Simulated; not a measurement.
The lowest calculated structure of HfO$_{2}$ and denser ones, each relaxed at zero pressure. Calculation: r2SCAN (plane waves to 500 eV, PAW, scalar-relativistic).

```json
[
 {"structure": "P2₁/c, mP12, AFLOW prototype A2B_mP12_14_2e_e (C43, as in ZrO2)", "E − E(first row) (eV/atom)": "0", "V (Å³/atom)": "11.53"},
 {"structure": "P-3, hP9", "E − E(first row) (eV/atom)": "0.214", "V (Å³/atom)": "10.19"},
 {"structure": "Pnma, oP12, AFLOW prototype A2B_oP12_62_2c_c (C23, as in PbCl2)", "E − E(first row) (eV/atom)": "0.116", "V (Å³/atom)": "9.91"},
 {"structure": "Fm-3m, cF12, fluorite type", "E − E(first row) (eV/atom)": "0.081", "V (Å³/atom)": "10.79"}
]
```

### Question
Estimate from H = E + PV, with the volumes held at these values, the pressure at which each denser structure becomes favourable. Which of these comes first?

### Answer
The enthalpies cross at P = ΔE / (−ΔV); 1 eV/Å³ is 160.2 GPa.
- Pnma, oP12, AFLOW prototype A2B_oP12_62_2c_c (C23, as in PbCl2): 0.116 / (11.53 − 9.91) × 160.2 ≈ 11 GPa
- Fm-3m, cF12, fluorite type: 0.081 / (11.53 − 10.79) × 160.2 ≈ 18 GPa
- P-3, hP9: 0.214 / (11.53 − 10.19) × 160.2 ≈ 26 GPa (too high for this estimate to mean much)

First among these: Pnma, oP12, AFLOW prototype A2B_oP12_62_2c_c (C23, as in PbCl2), near 11 GPa. This leaves out the compression of both phases, so the common tangent of the full E(V) curves can lie elsewhere, the more so the higher the pressure.

 1 generated cell of layers, chains or molecules, poorly bound without dispersion, is left out. Each run could gain symmetry but not lose that of its start, so entries can be saddle points. From databases, or of a type measured for this composition: P2₁/c, mP12, AFLOW prototype A2B_mP12_14_2e_e (C43, as in ZrO2); Fm-3m, cF12, fluorite type; Pnma (cotunnite type) is a known high-pressure phase of HfO$_{2}$, and P-3 is a hypothetical cell placed on a structure type of another compound. Energies are at zero temperature and pressure, without zero-point motion. No spin polarisation in the result. Gaps of cells over 8 atoms come from the SCF mesh and high-symmetry points alone.
